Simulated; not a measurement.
# LuH3 and its competing phases

Level of theory: DFT PBE, scalar-relativistic, plane waves, PAW. All cells share a 420 eV cutoff and Γ-centred k meshes spaced at most about 0.3 Å⁻¹ (about 0.25 or finer for metals, 2π included). No spin polarisation.

The zero of energy is the elements' standard structures at the same level (H₂ as a molecule); no fitted shifts are applied.

These are static total energies at zero pressure. With hydrogen, zero-point motion can shift formation energies by some tens of meV/atom.

The competitors are the elements and 2 reference phases of this chemical system (from databases or known types: LuH2, LuH3), relaxed at the same level; other known phases may be missing.

The candidate was reached from: SnPd3 type (P4/mmm), changed on relaxing.

```cif
data_structure
_symmetry_space_group_name_H-M 'P 1'
_symmetry_Int_Tables_number 1
_cell_length_a 3.2203
_cell_length_b 3.2203
_cell_length_c 3.2203
_cell_angle_alpha 90.000
_cell_angle_beta 90.000
_cell_angle_gamma 90.000
_cell_volume 33.39
loop_
_atom_site_label
_atom_site_type_symbol
_atom_site_fract_x
_atom_site_fract_y
_atom_site_fract_z
_atom_site_occupancy
Lu1 Lu 0.00000 0.00000 0.00000 1
H1 H 0.00000 0.50000 0.50000 1
H2 H 0.50000 0.00000 0.50000 1
H3 H 0.50000 0.50000 0.00000 1
```

Problem. Is it stable, and against what?

Solution. Not the lowest form: another structure of the same formula lies lower. Its formation energy is -0.361 eV/atom. The lowest competing phase at this composition is this:

| phase | space group | source | share of atoms | ΔE_f (eV/atom) |
| --- | --- | --- | --- | --- |
| LuH3 | P-3c1 (No. 165) | Materials Project | 1.0000 | -0.574 |

The candidate lies 0.21 eV/atom above this phase. The candidate matches no cell in the subsets of the Crystallography Open Database and the Materials Project at hand. The margin is far too high for a likely synthesis. It has the Cu3Au (L1_2) type.
